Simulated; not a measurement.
Crystals of one structure type (bcc (W type)) and one family of elements, relaxed and computed with PBEsol (plane waves, PAW).

```tsv
crystal	K_Hill (GPa)	G_Hill (GPa)
Cs	2.0	0.7
Rb	2.9	?
K	3.7	1.3
Na	7.9	2.8
```

**Question.** Fit a straight line to ln G against ln K and predict the withheld value.

**Answer.** Least squares on the 3 shown rows: ln G = 1.01 × ln K + (-1.058), with a scatter of 0 %. For Rb this gives 1.0. The run itself gave 0.9, one step lower in the last digit shown. With two parameters fitted to three rounded rows, the vanishing scatter is no measure of the line's uncertainty, so this small difference doesn't show that Rb departs from the trend.

All cells were relaxed under the symmetry of their starts (and spin orders); stability against distortions was not tested throughout. Spin–orbit coupling is left out wherever it is not named.

Potentials: the later of the program's two PAW sets.
